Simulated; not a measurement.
**Mg2NF: vacancy migration on the Mg sublattice**

All numbers below come from an electronic-structure code, DFT PBE, scalar-relativistic, plane waves, PAW. Cutoff 420 eV, Γ-centred 4×4×4 k-points, Gaussian smearing of 0.05 eV. No spin polarisation.

The perfect supercell:

```
Mg N F
1.0
     2.10907    2.10907    5.09012
     2.10907    2.10907   -5.09012
    -4.21814    4.21814    0.00000
Mg N F
8 4 4
Direct
  0.28812 0.71188 0.00000
  0.78812 0.21188 0.50000
  0.28812 0.21188 0.75000
  0.78812 0.71188 0.25000
  0.71188 0.78812 0.75000
  0.21188 0.28812 0.25000
  0.71188 0.28812 0.00000
  0.21188 0.78812 0.50000
  0.50000 0.50000 0.00000
  0.00000 0.00000 0.50000
  0.50000 0.00000 0.75000
  0.00000 0.50000 0.25000
  0.00000 0.00000 0.00000
  0.50000 0.50000 0.50000
  0.50000 0.00000 0.25000
  0.00000 0.50000 0.75000
```

Atom 1 (Mg) is removed, leaving a vacancy of charge -2 (uniform background), and atom 5 jumps 2.75 Å into it. The vacancy and the half-way point are each relaxed at fixed cell, keeping their symmetry. The supercell is small, and one in 8 of its Mg atoms is missing.

Question: How high does the half-way point lie?

Answer: 0.14 eV above the relaxed vacancy, with the jumping atom 0.00 Å off the straight line, where the cell's symmetry pins it, so a bent path, which could be lower, wasn't tried. This is the barrier if that point is a first-order saddle, which wasn't checked.

Cost: 2 runs of about 6 core-minutes in all, on Intel Xeon Platinum 8375C (Ice Lake) (shared hosts).